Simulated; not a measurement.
Input:

Input:
```yaml
crystal:
  lattice:
    - [1.6575509372, 0.9569874798, 8.5841206993]
    - [-1.6575509372, 0.9569874798, 8.5841206993]
    - [0.0, -1.9139749596, 8.5841206993]
  atoms:
    - { symbol: Zn, position: [0.781310272, 0.781310272, 0.781310272] }
    - { symbol: In, position: [0.9970534597, 0.9970534597, 0.9970534597] }
    - { symbol: Ga, position: [0.2128684816, 0.2128684816, 0.2128684816] }
    - { symbol: O, position: [0.7048912888, 0.7048912888, 0.7048912888] }
    - { symbol: O, position: [0.2887638421, 0.2887638421, 0.2887638421] }
    - { symbol: O, position: [0.8788339073, 0.8788339073, 0.8788339073] }
    - { symbol: O, position: [0.1362777486, 0.1362777486, 0.1362777486] }
kpoints:
  mp_grid: { grid: [10, 10, 10] }
basis: { xc_grid: 2 }
hamiltonian:
  xc: pbesol
  pseudopotentials: { paw: { folder: ./paw }, kind: paw }
scf:
  occupations: { method: gaussian, width: 0.01 }
relax:
  f_tol: 0.002
  max_steps: 60
  cell: { stress_tol: 0.03 }
output: { eigenvalues: true }
```

Output (shortened):

```
basis.fft_grid_basis auto: the FFT boxes are laid along the combinations [[1, 0, -1], [0, 1, -1], [0, 0, 1]] of the cell's own vectors, 3.315, 3.315 and 8.795 …
Pseudopotential: Zn, paw, valence charge 12
Pseudopotential: In, paw, valence charge 13
Pseudopotential: Ga, paw, valence charge 13
Pseudopotential: O, paw, valence charge 6
Functional definition: PBEsol
Crystal: 7 atoms, lattice volume = 81.700 Å³
Basis set: ecut = 420 eV, 1631 PW (Γ), FFT grids on a1−a3, a2−a3, a3, exchange–correlation on 48×48×120 points (8 copies of the dense FFT grid, shifted against one another)
Bands: 38, of which v1, the nominal top of the filled ones, is band 31 counted from 1 (30 counted from 0)
Symmetry: 6 space group operations
Space group: R3m (ITA 160), of the structure as read, at distance tolerance 4.3e-5 Å
k-points: 116 of 1000 (time reversal used)
SCF iter   1: F=—  HF=-14796.069619 eV  |F-HF|=—  |Δ(HF+E_count)|=         —  Δρ=9.60e-2  dr2=4.43e0  ethr=3.10e-3  ⟨swp⟩=6.0  Hψ=17802  notcnv=0
preconditioner: auto → Resta (q_TF=auto, 2.606 Å⁻¹)
SCF iter   2: F=—  HF=-14795.004429 eV  |F-HF|=—  |Δ(HF+E_count)|=    1.07e0  Δρ=3.76e-2  dr2=9.37e-1  ethr=3.10e-3  ⟨swp⟩=2.1  Hψ=9050  notcnv=0  defer=243
SCF iter   3: F=—  HF=-14794.730686 eV  |F-HF|=—  |Δ(HF+E_count)|=   2.74e-1  Δρ=1.87e-2  dr2=2.65e-1  ethr=1.51e-3  ⟨swp⟩=2.1  Hψ=7829  notcnv=0  defer=238
SCF iter   4: F=—  HF=-14794.653895 eV  |F-HF|=—  |Δ(HF+E_count)|=   7.68e-2  Δρ=7.28e-3  dr2=3.12e-2  ethr=4.27e-4  ⟨swp⟩=2.8  Hψ=7190  notcnv=0  defer=238
SCF iter   5: F=—  HF=-14794.661807 eV  |F-HF|=—  |Δ(HF+E_count)|=   7.91e-3  Δρ=2.89e-3  dr2=5.18e-3  ethr=5.03e-5  ⟨swp⟩=2.3  Hψ=9088  notcnv=0  defer=242
SCF iter   6: F=—  HF=-14794.658701 eV  |F-HF|=—  |Δ(HF+E_count)|=   3.11e-3  Δρ=9.44e-4  dr2=5.81e-4  ethr=8.35e-6  ⟨swp⟩=2.7  Hψ=8201  notcnv=0  defer=242
SCF iter   7: F=—  HF=-14794.658951 eV  |F-HF|=—  |Δ(HF+E_count)|=   2.50e-4  Δρ=4.76e-4  dr2=1.51e-4  ethr=9.37e-7  ⟨swp⟩=2.0  Hψ=7830  notcnv=0  defer=242
SCF iter   8: F=—  HF=-14794.659062 eV  |F-HF|=—  |Δ(HF+E_count)|=   1.11e-4  Δρ=1.09e-4  dr2=4.71e-6  ethr=2.44e-7  ⟨swp⟩=2.0  Hψ=7928  notcnv=0  defer=242
SCF iter  10: F=-14794.659037 eV  HF=-14794.659037 eV  |F-HF|=9.41e-9  |Δ(HF+E_count)|=   3.24e-7  Δρ=6.33e-6  dr2=2.47e-8  ethr=1.61e-10  ⟨swp⟩=10.4  Hψ=20649  notcnv=0
SCF 1 converged in 10 iterations: F = -14794.659037 eV  dr2 = 2.47e-8
relax step   1: F+E_penalty+E_count = -14794.65903713 eV  Δ(F+E_penalty+E_count) = +0.000e0 eV  max|allowed force component| = 9.158e-4 eV/Å  Δτ_max = 0.0000 Å  P = +0.007 GPa  Ω = 81.700 Å³  (10 SCF iters, dr2 threshold 1.00e-7 eV, accepted)
Crystal: 7 atoms, lattice volume = 81.700 Å³
iter 1 solved again at ethr=1.58e-7 eV; its pass at ethr=3.10e-3 eV (dr2=9.82e-5 eV) is discarded
SCF iter   1: F=—  HF=-14794.659067 eV  |F-HF|=—  |Δ(HF+E_count)|=         —  Δρ=6.87e-6  dr2=2.62e-8  ethr=1.58e-7  ⟨swp⟩=3.0  Hψ=32274  notcnv=0
preconditioner: auto → Resta (q_TF=auto, 2.606 Å⁻¹)
SCF iter   2: F=—  HF=-14794.659037 eV  |F-HF|=—  |Δ(HF+E_count)|=   3.00e-5  Δρ=4.58e-6  dr2=1.13e-8  ethr=4.22e-11  ⟨swp⟩=3.0  Hψ=9014  notcnv=0
SCF iter   3: F=—  HF=-14794.659037 eV  |F-HF|=—  |Δ(HF+E_count)|=   7.27e-9  Δρ=2.07e-6  dr2=3.24e-9  ethr=1.82e-11  ⟨swp⟩=2.0  Hψ=6344  notcnv=0
SCF iter   4: F=—  HF=-14794.659037 eV  |F-HF|=—  |Δ(HF+E_count)|=   1.27e-9  Δρ=7.22e-7  dr2=4.38e-10  ethr=5.22e-12  ⟨swp⟩=2.0  Hψ=6376  notcnv=0
SCF iter   5: F=—  HF=-14794.659037 eV  |F-HF|=—  |Δ(HF+E_count)|=  2.58e-10  Δρ=6.18e-7  dr2=2.07e-10  ethr=1.00e-12  ⟨swp⟩=2.0  Hψ=6435  notcnv=0
SCF iter   6: F=—  HF=-14794.659037 eV  |F-HF|=—  |Δ(HF+E_count)|=  3.27e-11  Δρ=1.92e-7  dr2=3.50e-11  ethr=1.00e-12  ⟨swp⟩=2.0  Hψ=5428  notcnv=0
SCF iter   7: F=-14794.659037 eV  HF=-14794.659037 eV  |F-HF|=0.00e0  |Δ(HF+E_count)|=  1.82e-11  Δρ=1.12e-7  dr2=6.59e-12  ethr=1.00e-12  ⟨swp⟩=6.0  Hψ=19902  notcnv=0
SCF 2 converged in 7 iterations: F = -14794.659037 eV  dr2 = 6.59e-12
relax step   2: F+E_penalty+E_count = -14794.65903714 eV  Δ(F+E_penalty+E_count) = -1.036e-8 eV  max|allowed force component| = 9.135e-4 eV/Å  Δτ_max = 0.0000 Å  P = +0.007 GPa  Ω = 81.700 Å³  stress off target by 1.99e-2 GPa  SCF on the basis re-selected at …
basis re-selected at this cell: Δ(F+E_penalty+E_count) = -1.036e-8 eV, ΔP =  0.000 GPa vs the last step
the relaxation is at rest under the 6 symmetry operations that the run kept from its start: a minimum is not shown …
SCF converged after 7 iterations
Free energy (F): -14794.659037 eV
Harris-Foulkes:  -14794.659037 eV  (|F-HF|=0.00e0)
Internal energy: -14794.659037 eV  (E = F + TS)
E sigma→0 (E₀):  -14794.659037 eV
Fermi energy:    8.897362 eV
--- Per-component energies (eV) ---
  E_band       = 14.828420
  E_kinetic    = 1152.989844
  E_local      = -5448.269507  (includes V_loc(G=0)·N_el)
  E_nonlocal   = 1282.468001
  E_hartree    = 2443.374503
  E_xc         = -561.274486
  E_vxc        = -555.836727  (∫ρ·V_xc dr)
  E_paw        = -8594.360724  (= ΣΔE_a)
  E_vpaw       = -1303.274653  (= ΣTr[D̂ρ^β])
  E_aug_tail   = 0.002454  (compensation charges beyond the density's cutoff)
  E_ewald      = -5071.626513
  E_core_change = 2.037390  (= ΣΔE_core)
  E_smearing   =  0.000000  (= −TS)
  E_closure    =  0.000000  (closes the sum)
  Σ components = -14794.659037   (vs F -14794.659037, Δ=0.00e0)
  [band-id]    e_kinetic+e_local+e_nonlocal+2·e_hartree+e_vxc+e_vpaw+e_augmentation_tail = 14.828419   (vs E_band 14.828420, Δ=-1.33e-6)
--- Forces (eV/Å), atoms counted from 1 ---
  atom   1  Zn     0.00000000     0.00000000     0.00074038
  atom   2  In     0.00000000     0.00000000    -0.00066129
  atom   3  Ga     0.00000000     0.00000000    -0.00002567
  atom   4  O      0.00000000     0.00000000     0.00050872
  atom   5  O      0.00000000     0.00000000     0.00003648
  atom   6  O      0.00000000     0.00000000     0.00031460
  atom   7  O      0.00000000     0.00000000    -0.00091351
  max |Σ_I F_I| component: 2.99e-7 eV/Å
--- Stress (GPa, compression-positive) ---
       -0.000158       0.000000       0.000000
        0.000000      -0.000158       0.000000
        0.000000       0.000000       0.019910
  P = ⅓ Tr σ = 0.0065 GPa (0.065 kbar)
--- Band table (eV; the first three rows and the last of 116) ---
  k-point 0: bands = ["-10.4315", "-9.4827", "-8.8793", "-8.3980", "-5.1317", "-5.1317", "-4.7007", "-4.7007", "-4.3950", "-4.3613", "-4.3613", "-4.0550", "-3.9686", "-3.9686", "3.1535", "3.1562", "3.2151", "3.2151", "4.3112", "4.3112", "4.6438", "5.7714", …
  k-point 1: bands = ["-10.3655", "-9.4254", "-8.8526", "-8.4461", "-5.1140", "-5.1086", "-4.7117", "-4.7018", "-4.4405", "-4.3277", "-4.2502", "-4.0434", "-3.9725", "-3.9353", "3.0647", "3.1843", "3.2397", "3.2530", "4.1305", "4.3057", "4.5238", "5.6341", …
  k-point 2: bands = ["-10.1866", "-9.2763", "-8.7914", "-8.5528", "-5.0529", "-5.0468", "-4.7395", "-4.7052", "-4.4335", "-4.2491", "-4.1626", "-4.0416", "-3.9700", "-3.7494", "2.7062", "3.1294", "3.3519", "3.3954", "3.7842", "4.2949", "4.3205", "5.1759", …
  k-point 115: bands = ["-10.4075", "-9.5668", "-8.8257", "-8.3800", "-5.1317", "-5.1317", "-4.7006", "-4.7006", "-4.4535", "-4.3614", "-4.3614", "-4.0091", "-3.9686", "-3.9686", "2.8159", "3.2154", "3.2154", "3.6015", "4.3144", "4.3144", "4.5436", "5.7485", …
--- Relaxed structure (1 steps of the walk, 1 accepted, 1 SCFs on fresh bases) ---
  F+E_penalty+E_count = -14794.65903714 eV   max|allowed force component| = 9.135e-4 eV/Å   (the final SCF, on the basis selected at the relaxed cell)
  cell:  # Å, volume = 81.6997 Å³
    - [1.6575509372104473, 0.956987479793969, 8.5841206993]
    - [-1.6575509372104473, 0.956987479793969, 8.5841206993]
    - [0.0, -1.9139749595879356, 8.5841206993]
  atoms:
    - { symbol: Zn, position: [0.781310272, 0.781310272, 0.7813102719999999] }
    - { symbol: In, position: [0.9970534597, 0.9970534597, 0.9970534597] }
    - { symbol: Ga, position: [0.21286848159999996, 0.21286848159999996, 0.2128684816] }
    - { symbol: O, position: [0.7048912888, 0.7048912888, 0.7048912887999998] }
    - { symbol: O, position: [0.2887638421, 0.2887638421, 0.28876384209999995] }
    - { symbol: O, position: [0.8788339073, 0.8788339073, 0.8788339073000001] }
    - { symbol: O, position: [0.1362777486, 0.1362777486, 0.1362777486] }
```

Cost: roughly 110 core-seconds on shared cores.

Symmetry was held in the PBEsol relaxation. Scalar-relativistic: spin–orbit coupling is off unless named, which matters more the heavier the elements.

Potentials: the earlier of the program's two PAW sets. The files were generated under PBE; for other functionals the program regenerates the frozen cores, and for LDA and PBEsol the local potential too.

The program is a plane-wave DFT code.
